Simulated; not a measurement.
Here is the system:

InGaP2:
```cif
data_GaInP2
_chemical_formula_sum 'In1 Ga1 P2'
_space_group_name_H-M_alt 'P 1'
_space_group_IT_number 1
_cell_length_a 6.98321
_cell_length_b 6.98321
_cell_length_c 6.98321
_cell_angle_alpha 33.403
_cell_angle_beta 33.403
_cell_angle_gamma 33.403
loop_
_space_group_symop_operation_xyz
  'x, y, z'
loop_
_atom_site_label
_atom_site_type_symbol
_atom_site_fract_x
_atom_site_fract_y
_atom_site_fract_z
_atom_site_occupancy
In1 In 0.49940 0.49940 0.49940 1
Ga1 Ga 0.99976 0.99976 0.99976 1
P1 P 0.88070 0.88070 0.88070 1
P2 P 0.37015 0.37015 0.37015 1
```

This is the r²SCAN-relaxed structure.

Q: All from r²SCAN (plane waves, PAW), unless another level is named. Give the Bader charges.

A: In +0.95, Ga +0.92, P -0.96 to -0.91 e.

Space group R3m. The workflow started from a Materials Project entry (that database holds measured and hypothetical structures alike); the Crystallography Open Database copy checked does not list it. With In and Ga taken as one species the cell has the higher symmetry F-43m, so it may be an ordered model of a mixed-site phase. Its standing as an ambient phase is unchecked. Symmetry was held in the r²SCAN relaxation; of distortions, only those at the zone centre were tested. Spin–orbit coupling is left out wherever it is not named.

Potentials: the later of the program's two PAW sets.
